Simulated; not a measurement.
## Pressure against volume: AlOs

```cif
data_structure
_symmetry_space_group_name_H-M 'Pm-3m'
_symmetry_Int_Tables_number 221
_cell_length_a 2.9979
_cell_length_b 2.9979
_cell_length_c 2.9979
_cell_angle_alpha 90.000
_cell_angle_beta 90.000
_cell_angle_gamma 90.000
_cell_volume 26.94
loop_
_atom_site_label
_atom_site_type_symbol
_atom_site_symmetry_multiplicity
_atom_site_Wyckoff_symbol
_atom_site_fract_x
_atom_site_fract_y
_atom_site_fract_z
_atom_site_occupancy
Al1 Al 1 a 0.00000 0.00000 0.00000 1
Os1 Os 1 b 0.50000 0.50000 0.50000 1
```

The runs use the primitive cell with vectors (2.998, 0.000, 0.000), (0.000, 2.998, 0.000), (0.000, 0.000, 2.998) Å, to which the k mesh refers.

The cell is the one relaxed in the Materials Project (mp-875), not relaxed further here; entries there can be hypothetical.

Spin polarisation is left out, and whether a magnetic state lies lower isn't shown here.

No spin–orbit coupling, which matters for the heavy atoms here.

Levels of theory: DFT, r2SCAN, all-electron LAPW, scalar-relativistic; DFT, r2SCAN, PAW with the program's default frozen-core files, scalar-relativistic.

For LAPW: a Γ-centred 14×14×14 k mesh, Fermi–Dirac smearing of 0.05 eV, basis error target 0.25 meV/atom, no spin polarisation. PAW takes a cutoff of 500 eV at this cell (files made with PBE, cores remade for this functional). The runs share mesh, smearing and spin set-up. Plane-wave (PAW) pressures include the program's estimate of the Pulay term.

The cell above is scaled evenly, with fractional coordinates and shape held.

| V/V(cell) | V (Å³/atom) | P, LAPW (GPa) | P, PAW (GPa) |
| --- | --- | --- | --- |
| 0.9405 | 12.670 | 17.63 | 17.59 |
| 0.9800 | 13.202 | 5.24 | 5.15 |
| 1.0000 | 13.472 | -0.10 | -0.21 |
| 1.0200 | 13.741 | -4.90 | -5.02 |
| 1.0600 | 14.280 | -13.07 | -13.22 |

Task: What do Birch–Murnaghan fits to the pressures give?

Result: LAPW: V0 = 13.47 Å³/atom, B0 = 253 GPa, B0′ = 4.4; PAW: V0 = 13.46 Å³/atom, B0 = 255 GPa, B0′ = 4.4.

PAW's V0 lies -0.04 % from the all-electron value and its B0 0.5 %. Symmetry fixes shape and coordinates here, so this is the relaxed modulus.

Run times: 10 timed runs behind this (inputs of 2 atoms) took 3.9 to 29 s of wall time each (median 19 s), on one thread (processor not recorded). The program was a development build.
